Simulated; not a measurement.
A distorted cell of GeAs (space group C2/m):

```
CELL_PARAMETERS angstrom
      7.48620    -1.87959     0.00000
      7.48620     1.87959     0.00000
     -1.49700     0.00000     9.11157
ATOMIC_POSITIONS crystal
  Ge 0.62615 0.62615 0.92753
  Ge 0.37385 0.37385 0.07247
  Ge 0.74915 0.74915 0.78388
  Ge 0.25085 0.25085 0.21612
  Ge 0.06977 0.06977 0.58821
  Ge 0.93023 0.93023 0.41179
  As 0.02770 0.02770 0.83587
  As 0.97230 0.97230 0.16413
  As 0.35488 0.35488 0.80430
  As 0.64512 0.64512 0.19570
  As 0.66478 0.66478 0.53451
  As 0.33522 0.33522 0.46549
```

Level of theory: PBEsol (plane waves to 420 eV, PAW, scalar-relativistic). k mesh 7×7×3 (Γ-centred), Fermi-Dirac smearing 0.05 eV. E stands for the smeared free energy. Compression counts positive. The cell has the symmetry and bonding pattern of the layered monoclinic structure in which GeAs is known to crystallise. PBEsol has no dispersion term, so the spacing and stiffness between the layers are less certain than those within them. GeAs was relaxed with its symmetry unable to fall.

What is the stress tensor (GPa)?


```
   2.22     0.00     0.65
   0.00     3.54     0.00
   0.65     0.00     2.80
```
The pressure, a third of the trace, is 2.85 GPa.

It is the relaxed cell scaled evenly to V/V₀ = 0.950, atoms relaxed where free. What is its energy relative to the relaxed cell?

9.5 meV/atom.

(Under strain, the slope of the energy per volume gives the stress and its curvature an elastic modulus.)
